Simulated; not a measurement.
# Bi-209 nuclear quadrupole resonance in Bi2Se3 at a changed volume

Cell: a COD entry, relaxed with PBE at fixed cell and then changed (volume scaled by 0.94, ions relaxed).

```
Bi Se
1.0
     1.92485    1.11131    8.95603
    -1.92485    1.11131    8.95603
     0.00000   -2.22262    8.95603
Bi Se
2 3
Direct
  0.59695 0.59695 0.59695
  0.40305 0.40305 0.40305
  0.79738 0.79738 0.79738
  0.20262 0.20262 0.20262
  0.00000 0.00000 0.00000
```

Atom numbers follow the list; atoms alike are taken as one site, whose name carries the number of the first.

Level of theory: DFT, PBE, plane waves and PAW, scalar-relativistic, 420 eV cutoff, Γ-centred 14×14×14 k-points, Fermi–Dirac smearing 0.05 eV.

Bi-209: I = 9/2, Q = -516.0 mb (year-2017 value). Static lattice, zero field.

Question: The simulated lines lie at 1.80, 3.59, 5.39, 7.19 MHz. What are |C_Q|, η and |V_zz| at Bi?

Answer: For I = 9/2 and η = 0 the lines are |C_Q|/24 times 1, 2, 3 and 4; η shifts the lowest up most. Here |C_Q| = 43.1 MHz, η = 0.00 and |V_zz| = 3.46 × 10²¹ V/m². The calculation gives V_zz positive; the lines don't show the sign. The site has 6 Se at 2.76–2.91 Å.

An axis of threefold or higher order runs through Bi, so V_zz lies along it and η is zero.

With no gap above 0.1 eV, as in a metal, the gradients can converge slowly in k. Spin–orbit coupling is left out, which by the program's warning shifts gradients at and beside heavy atoms such as Bi by some per cent, and by up to a factor of two. Newer work puts Q(²⁰⁹Bi) near −420 mb, which would lower these couplings by about a fifth. At this changed cell the PBE pressure is 19 GPa.

The run behind this (5 atoms in its input) needed 3.2 min of wall time on one thread of Intel Xeon 6975P-C (Granite Rapids), with a peak memory of 1.5 GiB. Command: `dft run input.yaml --threads 1 --pin off --max-ram 3072MiB --backend cpu --events-out ev --progress --plain --runs-dir out`. The host was shared, so the time is rough. The program was a development build.
